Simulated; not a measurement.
Here is the system:

MnFeAs:
```cif
data_As3Fe3Mn3
_chemical_formula_sum 'Fe3 As3 Mn3'
_space_group_name_H-M_alt 'P 1'
_space_group_IT_number 1
_cell_length_a 6.16908
_cell_length_b 6.16908
_cell_length_c 3.38851
_cell_angle_alpha 90.000
_cell_angle_beta 90.000
_cell_angle_gamma 120.000
loop_
_space_group_symop_operation_xyz
  'x, y, z'
loop_
_atom_site_label
_atom_site_type_symbol
_atom_site_fract_x
_atom_site_fract_y
_atom_site_fract_z
_atom_site_occupancy
Fe1 Fe 0.25486 0.00000 0.00000 1
Fe2 Fe 0.74514 0.74514 0.00000 1
Fe3 Fe 0.00000 0.25486 0.00000 1
As1 As 0.33333 0.66667 0.00000 1
As2 As 0.66667 0.33333 0.00000 1
As3 As 0.00000 0.00000 0.50000 1
Mn1 Mn 0.59513 0.00000 0.50000 1
Mn2 Mn 0.40487 0.40487 0.50000 1
Mn3 Mn 0.00000 0.59513 0.50000 1
```
The run is spin-polarised.

This is the PBEsol-relaxed structure.

Q: All from PBEsol in a plane-wave PAW code, unless another level is named. Predict the Bader charges.

A: Fe +0.06, As -0.72 to -0.64, Mn +0.63 e.

Space group P-62m. The workflow started from an entry of the Crystallography Open Database (COD), which files this formula under 2 space groups. Whether it is the stable phase at ambient conditions was not checked. The PBEsol relaxation kept the symmetry of its start; whether a distortion lowers the energy is not shown. Magnetic state: ferromagnetic, chosen from 4 collinear starts compared on coarse meshes (ties went to the first, and starts can fall back to one state), not a proven ground state.

Potentials: the later of the program's two PAW sets.
